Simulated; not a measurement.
AlTi3S6:
```cif
data_AlS6Ti3
_chemical_formula_sum 'S6 Ti3 Al1'
_space_group_name_H-M_alt 'P 1'
_space_group_IT_number 1
_cell_length_a 5.78586
_cell_length_b 5.78586
_cell_length_c 5.73331
_cell_angle_alpha 90.000
_cell_angle_beta 90.000
_cell_angle_gamma 120.000
loop_
_space_group_symop_operation_xyz
  'x, y, z'
loop_
_atom_site_label
_atom_site_type_symbol
_atom_site_fract_x
_atom_site_fract_y
_atom_site_fract_z
_atom_site_occupancy
S1 S 0.33722 0.00000 0.73949 1
S2 S 0.66278 0.66278 0.73949 1
S3 S 0.00000 0.33722 0.73949 1
Ti1 Ti 0.00000 0.00000 0.00000 1
Ti2 Ti 0.33333 0.66667 0.00000 1
Ti3 Ti 0.66667 0.33333 0.00000 1
S4 S 0.33722 0.33722 0.26051 1
S5 S 0.66278 0.00000 0.26051 1
S6 S 0.00000 0.66278 0.26051 1
Al1 Al 0.00000 0.00000 0.50000 1
```

This is the PBE+D3(BJ)-relaxed structure.

All from the unnamed program at the PBE+D3(BJ) level (PAW), unless another level is named. Predict the electronic character.

metallic (no gap).

Next, the formation energy from the elements (no fitted shifts)?

-1.37 eV/atom.

What about the density of states at the Fermi level?

0.58 states/eV per atom (mean over ±0.08 eV).

Space group P-31m. A made-up cell: these elements were put on the sites of a structure type; neither database checked (COD, Materials Project) lists it. Whether it is the stable phase at ambient conditions was not checked. Symmetry was held in the PBE+D3(BJ) relaxation; whether a distortion lowers the energy is not shown. The run is not spin-polarised. With an odd number of electrons in the cell and no spin polarisation, the count alone makes it a metal. The references are the lowest solids computed at this level, not always the standard phases.

Potentials: the later of the program's two PAW sets.
